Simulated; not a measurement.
Ta:
```yaml
crystal:
  lattice:
    - [2.71418, 0.00000, 0.00000]
    - [-1.35709, 2.35055, 0.00000]
    - [0.00000, 0.00000, 26.00000]
  atoms:
    - { symbol: Ta, position: [0.00000, 0.00000, 0.50000] }
```
Free-standing layer in the xy plane with vacuum along z and no interaction between images.

Relaxed with r²SCAN+D4. Special points in fractions of this cell's reciprocal vectors: Γ (0.000, 0.000, 0.000); M (0.500, 0.000, 0.000); K (0.333, 0.333, 0.000).

List the band energies nearest the Fermi level at these points for DFT-r²SCAN+D4 with spin–orbit coupling with PAW potentials.

In eV from the Fermi level; about four levels below and three above (degenerate sets whole), none deeper than 8.9 eV; points with the same levels are listed once.

```csv
k,below,above
Γ,-6.55 -6.55 -1.01 -1.01,0.30 0.30 0.85 0.85
M,-4.19 -4.19 -2.17 -2.17,2.39 2.39 3.49 3.49
K,-0.36 -0.36 -0.31 -0.31,0.17 0.17 3.01 3.01
```

Space group P6/mmm (flat triangular-type). The layer was typed in or built on a layer type; whether it exists free-standing was not checked. It is flat by the symmetry kept. The r²SCAN+D4 relaxation kept the symmetry of its start; its stability against distortions is not shown here. The workflow began spin-polarised and lost its moments. The cell computed holds a single atom, so no antiferromagnetic order was within reach. The pairwise dispersion correction was not fitted to metals.

Potentials: the later of the program's two PAW sets.
